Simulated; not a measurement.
Task: Name crystals whose computed values (PBEsol in a plane-wave PAW code) fall in these windows: G_Hill (GPa) 58 to 80; B₀ by P(V) fit (GPa) 89 to 130; Θ_D (K) 340 to 420.

Result: 

```
crystal         G_Hill (GPa)  B₀ by P(V) fit (GPa)  Θ_D (K)
--------------  ------------  --------------------  -------
EuO, rock salt          72.3                   111      374
```
Others may fit too.

Caveat: open 4f shells can settle in a state that is not the lowest. Spin orders computed, not proven ground states: EuO, rock salt ferromagnetic. The cell was relaxed under the symmetry of its start. No Hubbard U is applied, and EuO comes out as a metal with 6.92 μB per cell, where the real crystal is a ferromagnetic semiconductor; the elastic values belong to that metallic state. Spin–orbit coupling is left out wherever it is not named.

Potentials: the later of the program's two PAW sets.
